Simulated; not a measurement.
## Is this RuRh2 stable against decomposition?

Theory: DFT PBE, scalar-relativistic, plane waves, PAW. Settings: cutoff 420 eV, Γ-centred meshes spaced at most about 0.3 Å⁻¹, and about 0.25 Å⁻¹ or finer for metals (2π included), Gaussian smearing. No spin polarisation.

The zero of energy is the elements' standard structures at the same level; no fitted shifts are applied.

These are static total energies at zero pressure.

The competitors are the elements and 4 reference phases of this chemical system (from databases or known types: Ru3Rh, RuRh, RuRh3, RuRh4), relaxed at the same level; other known phases may be missing.

The candidate was reached from: DySi2 type (P6/mmm).

```yaml
crystal:
  lattice:
    - [4.31926, 0.00000, 0.00000]
    - [-2.15963, 3.74059, 0.00000]
    - [0.00000, 0.00000, 2.64670]
  atoms:
    - { symbol: Ru, position: [0.00000, 0.00000, 0.00000] }
    - { symbol: Rh, position: [0.33333, 0.66667, 0.50000] }
    - { symbol: Rh, position: [0.66667, 0.33333, 0.50000] }
```

Question: Where does it stand against these competitors?

Answer: Not stable. Its formation energy is 0.244 eV/atom. The lowest competing mixture at this composition is this:

```tsv
phase	space group	source	share of atoms	ΔE_f (eV/atom)
Ru	-	element	0.3333	0.000
Rh	-	element	0.6667	-0.0007
```

The lowest database cell of Rh (-0.0007) lies slightly below the reference, hence the non-zero entry.

The mixture lies at 0.000 eV/atom, and the candidate lies 0.24 eV/atom above it. The candidate matches no cell in the subsets of the Crystallography Open Database and the Materials Project at hand. A phase this far over the hull is unlikely to be made.
